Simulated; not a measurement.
Relaxed NbN (rock salt):

```yaml
crystal:
  lattice:
    - [0.00000, 2.21063, 2.21063]
    - [2.21063, 0.00000, 2.21063]
    - [2.21063, 2.21063, 0.00000]
  atoms:
    - { symbol: N, position: [0.00000, 0.00000, 0.00000] }
    - { symbol: Nb, position: [0.50000, 0.50000, 0.50000] }
```

In each cell atom 1 (N, nearest neighbour Nb at 2.211 Å; its periodic images, 3.1 Å or more away, move with it) moves by s·(0.000, 0.000, 1.000) (along Cartesian z), the rest being held.

All values below come from PBE (plane waves to 420 eV, PAW, scalar-relativistic). k mesh 15×15×15 (Γ-centred), Fermi-Dirac smearing 0.05 eV. E stands for the smeared free energy. Left out: 4 of 11 points, with atoms too close for the PAW data. With partly filled bands, energies and forces of such displacements shift with the k mesh and the smearing. NbN is run without spin polarisation. NbN was relaxed with its symmetry unable to fall. This is a high-temperature form of NbN. ΔE is measured from the undisplaced structure. The last digit holds for this mesh only.

```csv
s (Å),ΔE (meV/cell)
-0.396,787.1
-0.264,284.0
-0.132,62.3
0.000,0.0
0.132,62.3
0.264,284.0
0.396,787.1
```

**Question.** What force constant k = d²E/ds² at s = 0 does the table give?

**Answer.** 6.8 eV/Å². It is the second difference of the nearest points, corrected with the next pair.

**Question.** With k = 7.09 eV/Å² from the forces, is the well harmonic out to s = 0.396 Å?

**Answer.** ½ks² = 556 meV/cell against the computed 787 meV/cell, so the well is stiffer than harmonic there.

(A displaced cell: forces are minus the slopes of the energy, force constants its curvatures, and phonons follow from these.)
